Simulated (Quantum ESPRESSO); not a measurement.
## Band energies of GaP

```
CELL_PARAMETERS angstrom
      3.83480     0.00000     0.00000
     -1.91740     3.32103     0.00000
      0.00000     0.00000     6.31684
ATOMIC_POSITIONS crystal
  P  0.66667 0.33333 0.87396
  P  0.33333 0.66667 0.37396
  Ga 0.66667 0.33333 0.50004
  Ga 0.33333 0.66667 0.00004
```

PBE (stringent potentials; pw.x of Quantum ESPRESSO, ONCV potentials, without SOC); path ΓMKΓALHA,LM,KH; energies in eV from the valence-band maximum.

| k (1/Å) | point | band 22 | band 23 | band 24 | band 25 | band 26 | band 27 | band 28 | band 29 |
|---|---|---|---|---|---|---|---|---|---|
| 0.00 | Γ | -1.25 | -1.25 | -0.18 | 0.00 | 0.00 | 1.38 | 1.89 | 3.65 |
| 0.53 |  | -4.21 | -3.54 | -2.28 | -1.25 | -0.78 | 1.92 | 3.10 | 4.24 |
| 0.95 | M | -5.69 | -4.23 | -2.77 | -2.49 | -1.22 | 1.52 | 2.89 | 3.81 |
| 1.06 |  | -5.69 | -4.22 | -2.97 | -2.51 | -1.44 | 1.85 | 3.18 | 3.53 |
| 1.49 | K | -6.14 | -4.72 | -3.15 | -3.15 | -2.89 | 2.20 | 5.01 | 5.01 |
| 1.60 |  | -5.84 | -4.61 | -3.47 | -2.81 | -2.79 | 2.30 | 4.76 | 4.97 |
| 2.15 |  | -3.65 | -2.89 | -2.30 | -0.87 | -0.86 | 3.02 | 3.07 | 3.74 |
| 2.58 | Γ | -1.25 | -1.25 | -0.18 | 0.00 | 0.00 | 1.38 | 1.89 | 3.65 |
| 2.71 |  | -1.22 | -1.22 | -0.75 | -0.06 | -0.06 | 1.43 | 2.34 | 3.70 |
| 3.08 | A | -4.03 | -0.71 | -0.71 | -0.71 | -0.71 | 2.16 | 2.16 | 4.42 |
| 3.29 |  | -4.08 | -1.53 | -1.53 | -0.94 | -0.94 | 2.81 | 2.81 | 4.23 |
| 3.82 |  | -6.21 | -2.32 | -2.32 | -2.00 | -2.00 | 1.85 | 1.85 | 3.39 |
| 4.03 | L | -6.74 | -2.19 | -2.19 | -2.12 | -2.12 | 1.70 | 1.70 | 3.03 |
| 4.36 |  | -6.69 | -3.52 | -3.52 | -1.84 | -1.84 | 2.40 | 2.40 | 4.54 |
| 4.57 | H | -6.72 | -3.99 | -3.99 | -1.75 | -1.75 | 2.49 | 2.49 | 4.82 |
| 4.85 |  | -6.31 | -3.42 | -3.42 | -1.97 | -1.97 | 2.66 | 2.66 | 4.96 |
| 5.30 |  | -4.34 | -2.19 | -2.19 | -1.45 | -1.45 | 3.28 | 3.28 | 4.05 |
| 5.67 | A | -4.03 | -0.71 | -0.71 | -0.71 | -0.71 | 2.16 | 2.16 | 4.42 |
| 5.67 | L | -6.74 | -2.19 | -2.19 | -2.12 | -2.12 | 1.70 | 1.70 | 3.03 |
| 6.16 | M | -5.69 | -4.23 | -2.77 | -2.49 | -1.22 | 1.52 | 2.89 | 3.81 |
| 6.16 | K | -6.14 | -4.72 | -3.15 | -3.15 | -2.89 | 2.20 | 5.01 | 5.01 |
| 6.66 | H | -6.72 | -3.99 | -3.99 | -1.75 | -1.75 | 2.49 | 2.49 | 4.82 |

The PBE gap is direct, 1.38 eV at Γ.

Spin-orbit splittings are left out.

Geometry relaxed with PBEsol.

This is not the ordinary phase of the substance; no match was found in the copy of COD used, and its stability was not checked.
